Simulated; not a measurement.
Zr:
```
Zr
1.0
    5.04224     0.00000     0.00000
   -2.52112     4.36671     0.00000
    0.00000     0.00000     3.14867
Zr
3
Direct
  0.00000   0.00000   0.00000
  0.33333   0.66667   0.50000
  0.66667   0.33333   0.50000
```

Relaxed with PBE. Special points in fractions of this cell's reciprocal vectors: Γ (0.000, 0.000, 0.000); M (0.500, 0.000, 0.000); K (0.333, 0.333, 0.000); A (0.000, 0.000, 0.500); L (0.500, 0.000, 0.500); H (0.333, 0.333, 0.500).

Q: List the band energies nearest the Fermi level at these points for PBE in a plane-wave PAW code.

A: In eV from the Fermi level; about four levels below and three above (degenerate sets whole), none deeper than 8.9 eV; points with the same levels are listed once.

```json
[
 {"k": "Γ", "below": "-0.51 -0.51 -0.47 -0.47 -0.18", "above": "0.82 1.61 1.61"},
 {"k": "M", "below": "-2.90 -0.62 -0.59 -0.49", "above": "0.00 0.68 1.11"},
 {"k": "K", "below": "-2.97 -2.97 -0.47 -0.47 -0.06", "above": "0.17 0.61 0.61"},
 {"k": "A", "below": "-2.15 -1.88 -1.88 -1.39", "above": "1.19 1.19 1.63 1.63"},
 {"k": "L", "below": "-1.93 -1.47 -0.79 -0.49", "above": "0.30 0.91 1.15"},
 {"k": "H", "below": "-1.57 -1.57 -1.09 -1.05 -1.05", "above": "0.54 0.54 0.91 0.91"}
]
```

Space group P6/mmm. This is a known high-pressure phase of the composition, computed here at zero pressure and temperature. The cell was relaxed with PBE under the symmetry of its start; its stability against distortions is not shown here. The run is not spin-polarised. Spin–orbit coupling is left out wherever it is not named.

Potentials: the later of the program's two PAW sets.
